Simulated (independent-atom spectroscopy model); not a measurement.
## X-ray fluorescence of Nd₄Re₆O₁₉

Material: Nd₄Re₆O₁₉, density 9.127 g/cm³ (from a DFT-relaxed cell). Calculated with the Sherman equation for a thick sample under monochromatic light: primary fluorescence only, ideal detector. Only a fixed set of main lines is modelled (Kα, Kβ; from Sc Lℓ, Lη, Lα, Lβ1-4,6,15, Lγ1-3; from Gd Mα and Mβ, which are rough), and Siegbahn partners within 80 eV are merged at their weighted mean. Lines under 1 keV or 0.3 % are left out.

Conditions: 59.54 keV photons, incidence 45°, take-off 45° from the surface.

```
energy (keV)  assignment  relative intensity  depth (μm)
       5.228    Nd Lα1,2                0.56         2.0
       5.722      Nd Lβ1                0.37         2.6
       8.646    Re Lα1,2                0.75         4.2
      10.010      Re Lβ1                0.70         6.0
      36.847      Nd Kα2                53.7          51
      37.361      Nd Kα1               100.0          52
      42.166      Nd Kβ3                12.5          64
      42.272      Nd Kβ1                24.2          64
      43.338      Nd Kβ2                 8.4          66
```

The depth is the 1/e sampling depth of each line in this geometry.

No peak is listed for O: its lines are not excited, lie outside the range or fall under the cut.
